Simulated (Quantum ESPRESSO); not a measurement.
## Band energies of InBi

```
CELL_PARAMETERS angstrom
      4.99537     0.00000     0.00000
      0.00000     4.99537     0.00000
      0.00000     0.00000     4.67599
ATOMIC_POSITIONS crystal
  In 0.50000 0.50000 0.00000
  In 0.00000 0.00000 0.00000
  Bi 0.50000 0.00000 0.41055
  Bi 0.00000 0.50000 0.58945
```

norm-conserving PBE (stringent potentials; Quantum ESPRESSO, 88 Ry, scalar-relativistic); path ΓXMΓZRAZ,XR,MA; energies in eV from the Fermi level.

| k (1/Å) | point | band 40 | band 41 | band 42 | band 43 | band 44 | band 45 | band 46 | band 47 |
|---|---|---|---|---|---|---|---|---|---|
| 0.00 | Γ | -3.55 | -3.55 | -2.90 | -2.22 | 0.84 | 1.00 | 1.00 | 3.39 |
| 0.38 |  | -4.36 | -2.93 | -1.95 | -1.01 | -0.50 | 0.32 | 1.60 | 1.85 |
| 0.63 | X | -4.65 | -1.88 | -1.88 | -1.58 | -1.58 | 1.23 | 1.23 | 2.83 |
| 0.75 |  | -4.89 | -1.73 | -1.73 | -1.46 | -1.46 | 1.44 | 1.44 | 2.64 |
| 1.13 |  | -6.28 | -0.93 | -0.93 | 0.04 | 0.04 | 1.00 | 1.00 | 1.42 |
| 1.26 | M | -6.42 | -0.79 | -0.79 | 0.61 | 0.61 | 0.74 | 0.74 | 0.80 |
| 1.59 |  | -5.30 | -1.64 | -1.58 | -0.82 | 0.54 | 0.85 | 0.88 | 2.45 |
| 1.92 |  | -4.30 | -3.14 | -1.90 | -1.52 | -0.58 | 1.04 | 1.47 | 2.62 |
| 2.15 | Γ | -3.55 | -3.55 | -2.90 | -2.22 | 0.84 | 1.00 | 1.00 | 3.39 |
| 2.26 |  | -3.50 | -3.50 | -2.87 | -1.78 | 0.66 | 0.97 | 0.97 | 3.17 |
| 2.60 |  | -2.70 | -2.70 | -2.50 | -0.72 | -0.15 | -0.15 | 1.28 | 1.31 |
| 2.82 | Z | -2.31 | -2.06 | -2.06 | -1.04 | -1.02 | -1.02 | 0.76 | 2.83 |
| 3.03 |  | -3.43 | -2.20 | -1.90 | -1.47 | -0.90 | 0.64 | 1.60 | 1.69 |
| 3.34 |  | -5.52 | -1.84 | -1.16 | -1.04 | -0.69 | -0.52 | 0.40 | 1.54 |
| 3.45 | R | -6.00 | -1.47 | -1.47 | -0.88 | -0.88 | -0.13 | -0.13 | 1.69 |
| 3.66 |  | -5.82 | -2.82 | -2.82 | -1.47 | -1.47 | 1.01 | 1.01 | 3.09 |
| 3.97 |  | -4.97 | -4.25 | -4.25 | -3.53 | -3.53 | 3.72 | 3.72 | 5.88 |
| 4.08 | A | -4.78 | -4.32 | -4.32 | -3.84 | -3.84 | 3.99 | 3.99 | 6.08 |
| 4.34 |  | -4.53 | -4.09 | -4.02 | -2.87 | -2.12 | 2.12 | 3.37 | 4.56 |
| 4.61 |  | -3.74 | -3.18 | -3.16 | -0.70 | -0.64 | 0.79 | 1.35 | 2.13 |
| 4.88 |  | -2.53 | -2.17 | -1.95 | -1.64 | -0.74 | -0.40 | 0.93 | 2.23 |
| 4.97 | Z | -2.31 | -2.06 | -2.06 | -1.04 | -1.02 | -1.02 | 0.76 | 2.83 |
| 4.97 | X | -4.65 | -1.88 | -1.88 | -1.58 | -1.58 | 1.23 | 1.23 | 2.83 |
| 5.06 |  | -4.71 | -1.85 | -1.85 | -1.67 | -1.67 | 1.48 | 1.48 | 2.64 |
| 5.45 |  | -5.74 | -1.73 | -1.73 | -1.15 | -1.15 | 0.45 | 0.45 | 2.22 |
| 5.64 | R | -6.00 | -1.47 | -1.47 | -0.88 | -0.88 | -0.13 | -0.13 | 1.69 |
| 5.64 | M | -6.42 | -0.79 | -0.79 | 0.61 | 0.61 | 0.74 | 0.74 | 0.80 |
| 5.93 |  | -6.08 | -2.52 | -2.52 | -1.88 | -1.88 | 3.10 | 3.10 | 3.12 |
| 6.31 | A | -4.78 | -4.32 | -4.32 | -3.84 | -3.84 | 3.99 | 3.99 | 6.08 |

A metal at this level: along this path bands 43, 44, 45, 46 cross the Fermi level.

Spin-orbit coupling is left out; for elements this heavy it splits bands near the Fermi level.

Geometry relaxed with PBE+D3(BJ).
